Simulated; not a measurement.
Relaxed-ion elastic tensor of Ru$_{2}$C in space group P-3m1 (No. 164; C on 1a, Ru on 2d) in GPa (Voigt order), PBEsol in a plane-wave PAW code; density 10.78 g/cm³, 11.00 Å³ per atom.

```
  392    241    237   37.0    0.0    0.0
  241    392    237  -37.0    0.0    0.0
  237    237    557    0.0    0.0    0.0
 37.0  -37.0    0.0   48.8    0.0    0.0
  0.0    0.0    0.0    0.0   48.8   37.0
  0.0    0.0    0.0    0.0   37.0   75.6
```

Problem. Is the crystal mechanically stable?

Solution. Yes: the smallest eigenvalue of C is 22.9 GPa.

Problem. Work out the Voigt, Reuss and Hill averages.

Solution. K_V = 308, K_R = 301, K_H = 304; G_V = 76.4, G_R = 43.5, G_H = 60.0 GPa.

Problem. Give Young's modulus, Poisson's ratio, Pugh's ratio and the universal anisotropy index.

Solution. E = 9KG/(3K + G) = 169 GPa; ν = 0.41; K/G = 5.07 (ductile by the Pugh limit of 1.75); A_U = 5G_V/G_R + K_V/K_R − 6 = 3.80.

Problem. Estimate the sound speeds and the Debye temperature.

Solution. v_l = √((K + 4G/3)/ρ) = 5970 m/s, v_t = √(G/ρ) = 2360 m/s, mean 2670 m/s; Θ = (h/k)(3n/4πV)^(1/3) v_m = 358 K.

Problem. Solve the Christoffel equation for the three sound speeds along x, y, z.

Solution. Eigenvalues of C_ijkl n_j n_l equal ρv². In km/s, slowest first: x 1.46, 3.07, 6.03; y 2.04, 2.65, 6.06; z 2.13, 2.13, 7.19.

Problem. How much does each axis shrink under pressure?

Solution. Linear compressibilities β_i = Σ_j S_ij (j = 1 to 3): x 1.3, y 1.3, z 0.66 per TPa.

A made-up cell: these elements were put on the sites of a structure type; neither database checked (COD, Materials Project) lists it. Its standing as an ambient phase is unchecked. The PBEsol relaxation kept the symmetry of its start; of distortions, only those at the zone centre were tested. No spin polarisation was allowed. As this level gives no gap, shear constants depend on the k-mesh and smearing (Fermi–Dirac, 0.1 eV here). On the denser mesh and wider smearing of the elastic run this cell carries a stress of 0.7 GPa.

Potentials: the earlier of the program's two PAW sets. The files were generated under PBE; for other functionals the program regenerates the frozen cores, and for LDA and PBEsol the local potential too.
